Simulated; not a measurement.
Values for one crystal, relaxed and computed with DFT-PBEsol with PAW potentials; other levels are named.

| Item | Value |
|---|---|
| Volume per atom | 16.39 Å³ |
| Electronic character | metallic (no gap) |
| Formation energy from the elements (no fitted shifts) | -0.56 eV/atom |
| Pressure derivative B′ | 4.5 |
| Elastic constants (relaxed ions, GPa) | C11 = 289, C12 = 77.7, C44 = 1.0 |
| Bulk modulus (Birch–Murnaghan fit) | 148 GPa |
| Highest zone-centre frequency | 27.6 meV |

Task: Which of these materials gives this?
A. AlNi, CsCl type
B. ZrTa, rock salt
C. NbAg, rock salt
D. AlPt, rock salt

Result: D, AlPt, rock salt

Space group Fm-3m (rock salt). The start of the workflow was typed in or built on a structure type; neither database checked (COD, Materials Project) lists it. Its standing as an ambient phase is unchecked. The cell was relaxed with PBEsol under the symmetry of its start; of distortions, only those at the zone centre were tested. The run is not spin-polarised. As this level gives no gap, shear constants depend on the k-mesh and smearing (Fermi–Dirac, 0.1 eV here). The references are the lowest solids computed at this level, not always the standard phases. Spin–orbit coupling is left out wherever it is not named.

Potentials: the earlier of the program's two PAW sets. The files were generated under PBE; for other functionals the program regenerates the frozen cores, and for LDA and PBEsol the local potential too.
